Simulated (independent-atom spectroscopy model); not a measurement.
## Electron backscattering and penetration of Y₅Co₂Te₂

Material: Y₅Co₂Te₂, density 5.994 g/cm³ (from a DFT-relaxed cell). Monte Carlo simulation with 6000 electron tracks, free-atom Dirac elastic cross sections and the Joy-Luo stopping power; no straggling, secondaries or channelling.

Beam tilt 30° from the normal.

```csv
beam (keV),backscatter coefficient,mean exit energy / beam energy,depth holding 99 % of tracks (nm),median deposition depth (nm),radius holding 90 % of exits (nm)
2,0.39,0.71,47,13,23
3,0.39,0.72,83,23,43
7,0.39,0.73,290,82,160
```

Run: 0.55 s of CPU time on 1 thread of Intel(R) Xeon(R) Processor @ 2.60GHz (shared host), peak memory 0.87 GiB.
